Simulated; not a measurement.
**How far is this NiGe from the hull?**

All numbers below come from DFT PBE, scalar-relativistic, plane waves, PAW. Settings: cutoff 420 eV, Γ-centred meshes spaced at most about 0.3 Å⁻¹, and about 0.25 Å⁻¹ or finer for metals (2π included), Gaussian smearing. No spin polarisation.

The zero of energy is the elements' standard structures at the same level; no fitted shifts are applied.

These are static total energies at zero pressure. A magnetic state wasn't ruled out in cells without spin, among them P-6m2.

The competitors are the elements and 8 reference phases of this chemical system (from databases or known types: Ni19Ge12, Ni2Ge, Ni3Ge, Ni5Ge3, Ni7Ge4, NiGe, NiGe2, NiGe3), relaxed at the same level; other known phases may be missing.

The candidate was reached from: WC type (P-6m2).

```cif
data_structure
_symmetry_space_group_name_H-M 'P-6m2'
_symmetry_Int_Tables_number 187
_cell_length_a 3.5651
_cell_length_b 3.5651
_cell_length_c 2.6454
_cell_angle_alpha 90.000
_cell_angle_beta 90.000
_cell_angle_gamma 120.000
_cell_volume 29.12
loop_
_atom_site_label
_atom_site_type_symbol
_atom_site_symmetry_multiplicity
_atom_site_Wyckoff_symbol
_atom_site_fract_x
_atom_site_fract_y
_atom_site_fract_z
_atom_site_occupancy
Ni1 Ni 1 b 0.00000 0.00000 0.50000 1
Ge1 Ge 1 e 0.66667 0.33333 0.00000 1
```

**Question.** Is it stable, and against what?

**Answer.** Not the lowest form: another structure of the same formula lies lower. Its formation energy is -0.147 eV/atom. The lowest competing phase at this composition is this:

```tsv
phase	space group	source	share of atoms	ΔE_f (eV/atom)
NiGe	Pnma (No. 62)	Materials Project	1.0000	-0.306
```

The candidate lies 159 meV/atom above this phase (158 meV/atom from unrounded values). The candidate matches no cell in the subsets of the Crystallography Open Database and the Materials Project at hand. It is metastable at best. Whether it is a true minimum wasn't tested by phonons. It has the tungsten carbide type.
